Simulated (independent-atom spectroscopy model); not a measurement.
**Pr₃S₄: calculated X-ray and electron spectroscopy data**

Density 5.817 g/cm³ (from a cell in the Crystallography Open Database); formula mass 551 g/mol; mass fractions Pr 76.7 %, S 23.3 %.

**Electron mean free paths.** Computed with TPP-2M (inelastic) and free-atom Dirac partial waves (elastic, transport); the effective attenuation length for overlayers is L = λ(1 − 0.738 ω) with albedo ω = λ/(λ + λ_tr). The TPP-2M gap parameter is set to 0, which shortens the paths if the solid is an insulator. Both formulas are extrapolated above 2 keV.

TPP-2M valence count per formula unit: 51; free-electron plasmon energy 21.1 eV.

```tsv
energy (eV)	inelastic λ (nm)	elastic (nm)	transport (nm)	albedo	attenuation length (nm)
100	0.495	0.273	1.01	0.330	0.375
183	0.628	0.383	1.40	0.309	0.485
300	0.830	0.493	1.90	0.304	0.644
349	0.913	0.532	2.16	0.297	0.713
700	1.48	0.761	4.07	0.266	1.19
1000	1.92	0.927	6.04	0.242	1.58
1200	2.21	1.03	7.53	0.227	1.84
3000	4.57	1.78	24.7	0.156	4.04
```

**X-ray fluorescence.** Simulated primary fluorescence of a thick homogeneous sample (Sherman equation, xraylib cascade cross sections); no secondary enhancement or detector response. Only a fixed set of main lines is modelled (Kα, Kβ; from Sc Lℓ, Lη, Lα, Lβ1-4,6,15, Lγ1-3; from Gd Mα and Mβ, which are rough), and Siegbahn partners within 80 eV are merged at their weighted mean. Lines under 1 keV or 0.3 % are left out.

Conditions: 12 keV photons, incidence 45°, take-off 45° from the surface.

```csv
energy (keV),assignment,relative intensity,depth (μm)
2.307,"S Kα1,2",2.5,0.72
4.453,Pr Lℓ,3.1,2.3
4.929,Pr Lη,1.5,2.8
5.031,"Pr Lα1,2",100.0,2.9
5.489,Pr Lβ1,66.8,3.5
5.497,Pr Lβ4,10.3,3.5
5.593,Pr Lβ3,16.1,3.6
5.660,Pr Lβ6,1.1,3.6
5.851,"Pr Lβ2,15",21.4,3.9
6.327,Pr Lγ1,7.9,2.4
6.610,"Pr Lγ2,3",3.8,2.1
```

The depth is the 1/e sampling depth of each line in this geometry.

**Electron-excited X-ray lines.** Simulated for a thin foil from relativistic binary-encounter-Bethe cross sections with tabulated yields, Coster-Kronig feeding and branching; no absorption or detector response. Only a fixed set of main lines is modelled (Kα, Kβ; from Sc Lℓ, Lη, Lα, Lβ1-4,6,15, Lγ1-3; from Gd Mα and Mβ, which are rough), and Siegbahn partners within 80 eV are merged at their weighted mean. Lines under 0.5 % are left out.

Conditions: 200 keV beam, spectrum up to 20 keV.

```
energy (keV)  assignment  relative intensity
       2.307     S Kα1,2               100.0
       2.464     S Kβ1,3                 6.2
       4.453       Pr Lℓ                 3.0
       4.929       Pr Lη                0.93
       5.031    Pr Lα1,2                76.4
       5.489      Pr Lβ1                33.7
       5.497      Pr Lβ4                 5.1
       5.593      Pr Lβ3                 7.7
       5.660      Pr Lβ6                0.69
       5.851   Pr Lβ2,15                12.5
       6.327      Pr Lγ1                 5.7
       6.610    Pr Lγ2,3                 3.0
```
